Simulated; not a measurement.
## VMo2S4 and its competing phases

All numbers below come from DFT PBE, scalar-relativistic, plane waves, PAW. All cells share a 420 eV cutoff and Γ-centred k meshes spaced about 0.3 Å⁻¹ or finer (0.25 for metals, 2π included). No spin polarisation.

Energies over the elements count from the elements' standard structures at the same level, with no fitted energy shifts.

These are static total energies at zero pressure. Weakly bound directions are ill-defined at this level, which has no dispersion term (VMo2S4 P-3m1, MoS2 P6_3/mmc). In VMo2S4 P-3m1 an odd number of electrons in the primitive cell allows no gap without spin; a larger cell or a magnetic state could open one. A magnetic state wasn't ruled out in cells without spin, among them VMo2S4 P-3m1. No Hubbard U is applied to the 3d shell of V. The reference form of S is held partly by dispersion forces, which this level lacks.

The competitors are the elements and 15 reference phases of this chemical system (from databases or known types, among them Mo2S3, Mo3S4, MoS, MoS2, V2MoS4, V3Mo, V3S, V3S4), relaxed at the same level; some compounds that the part of the Crystallography Open Database at hand lists (Mo15S19, V5S8) aren't among them, so the margin is a lower bound.

The candidate was reached from: Ta2AgS4 type (P-3m1).

```cif
data_structure
_symmetry_space_group_name_H-M 'P-3m1'
_symmetry_Int_Tables_number 164
_cell_length_a 3.2181
_cell_length_b 3.2181
_cell_length_c 13.5724
_cell_angle_alpha 90.000
_cell_angle_beta 90.000
_cell_angle_gamma 120.000
_cell_volume 121.73
loop_
_atom_site_label
_atom_site_type_symbol
_atom_site_symmetry_multiplicity
_atom_site_Wyckoff_symbol
_atom_site_fract_x
_atom_site_fract_y
_atom_site_fract_z
_atom_site_occupancy
V1 V 1 b 0.00000 0.00000 0.50000 1
Mo1 Mo 2 c 0.00000 0.00000 0.27080 1
S1 S 2 d 0.66667 0.33333 0.39018 1
S2 S 2 d 0.33333 0.66667 0.84242 1
```

The lowest competing mixture at this composition:

| phase | space group | source | share of atoms | ΔE_f (eV/atom) |
| --- | --- | --- | --- | --- |
| Mo | - | element | 0.0952 | 0.000 |
| MoS2 | P6_3/mmc (No. 194) | Materials Project | 0.5714 | -0.893 |
| V3S4 | P6_3/m (No. 176) | COD | 0.3333 | -1.033 |

Question: What are the hull's energy here, the candidate's formation energy and its margin?

Answer: The hull lies at -0.855 eV/atom, the weighted sum of the last column. The candidate has -0.699 eV/atom, which is at least 156 meV/atom above it (155 meV/atom from unrounded values). The candidate matches no cell in the subsets of the Crystallography Open Database and the Materials Project at hand. Phonons aren't part of this comparison. The part of the Crystallography Open Database at hand lists this formula in another space group (No. 12).
